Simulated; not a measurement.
MoH$_{2}$:
```xyz
3
Lattice="2.7401 0.0000 0.0000 -1.3701 2.3730 0.0000 0.0000 0.0000 31.0000" Properties=species:S:1:pos:R:3 pbc="T T F"
H      0.0000     1.5820    14.3737
Mo     0.0000     0.0000    15.5000
H      1.3701     0.7910    16.6263
```
The layer is periodic in x and y and isolated along z.

Relaxed with r²SCAN+D4.

All from r²SCAN+D4 (plane waves, PAW), unless another level is named. Give the electronic character.

metallic.

What about the work function?

4.78 eV.

And the gap with spin–orbit coupling?

none.

Space group P-3m1 (1T). The layer was typed in or built on a layer type; whether it exists free-standing was not checked. The cell was relaxed with r²SCAN+D4 under the symmetry of its start; its stability against distortions is not shown here. No spin polarisation was allowed. Spin–orbit coupling is left out wherever it is not named.

Potentials: the later of the program's two PAW sets.
